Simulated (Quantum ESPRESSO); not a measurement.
Field gradients of SnH₈(NCl₃)₂ from a PBE PAW density (pw.x of a modified build of Quantum ESPRESSO, JTH datasets) with the all-electron reconstruction of Petrilli and co-workers, 30 Ha, k-mesh 4×4×4 through Γ:

```
SnCl6H8N2
1.0
    0.00000     5.04447     4.89463
    5.04447     0.00000     4.89463
    5.04447     5.04447     0.00000
Sn H N Cl
1 8 2 6
Cartesian
  0.00000   0.00000   0.00000
  1.92653   3.11793   1.85131
  8.16240   6.97100   7.93795
  6.97100   6.97100   6.74594
  3.11793   3.11793   3.04332
  3.11793   1.92653   1.85131
  6.97100   8.16240   7.93795
  8.16240   8.16240   6.74594
  1.92653   1.92653   3.04332
  2.52223   2.52223   2.44731
  7.56670   7.56670   7.34194
  5.04447   2.46584   4.89463
  5.04447   7.62309   4.89463
  7.62309   5.04447   4.89463
  2.46584   5.04447   4.89463
  5.04447   5.04447   2.45257
  5.04447   5.04447   7.33669
```
The cell was made here from a computed Materials Project entry: strained by -2 % along the cube axis and by +1 % across it, atoms relaxed (PBE without dispersion, pw.x of Quantum ESPRESSO, symmetry kept). The parent is SnH8(NCl3)2 in Fm-3m; whether this form has been observed was not checked. Stability against distortions was not tested.

Vzz is the sum of three terms, each taken along its main axis: the smooth valence density, the ions (nucleus and frozen core) with the augmentation charges of all other spheres, and the all-electron minus smooth density in the atom's own sphere. The split hangs on the datasets.  Cores are frozen. Against all-electron runs on small test molecules, this scheme's |Vzz| missed by −3 to +1 % on H, −3 to −9 % on Cl. Sn had no test against all-electron runs. Spin–orbit coupling is left out, a limit on Sn.

```json
[
 {"site": "Sn (atom 1)", "smooth valence density": "-0.005", "ions and other spheres": "0.005", "own sphere": "?", "Vzz (a.u.)": "?"},
 {"site": "H (atoms 2, 3, 4, 5, 6, 7, …)", "smooth valence density": "-1.040", "ions and other spheres": "1.351", "own sphere": "?", "Vzz (a.u.)": "?"},
 {"site": "Cl1 (atoms 12, 13, 14, 15)", "smooth valence density": "-0.013", "ions and other spheres": "0.144", "own sphere": "?", "Vzz (a.u.)": "?"},
 {"site": "Cl2 (atoms 16, 17)", "smooth valence density": "-0.012", "ions and other spheres": "0.147", "own sphere": "?", "Vzz (a.u.)": "?"}
]
```

### Question
What belongs in the gaps?

### Answer

- Sn (atom 1), own sphere: -0.113
- Sn (atom 1), Vzz (a.u.): -0.113
- H (atoms 2, 3, 4, 5, 6, 7, …), own sphere: -0.004
- H (atoms 2, 3, 4, 5, 6, 7, …), Vzz (a.u.): 0.307
- Cl1 (atoms 12, 13, 14, 15), own sphere: 1.546
- Cl1 (atoms 12, 13, 14, 15), Vzz (a.u.): 1.676
- Cl2 (atoms 16, 17), own sphere: 1.597
- Cl2 (atoms 16, 17), Vzz (a.u.): 1.732
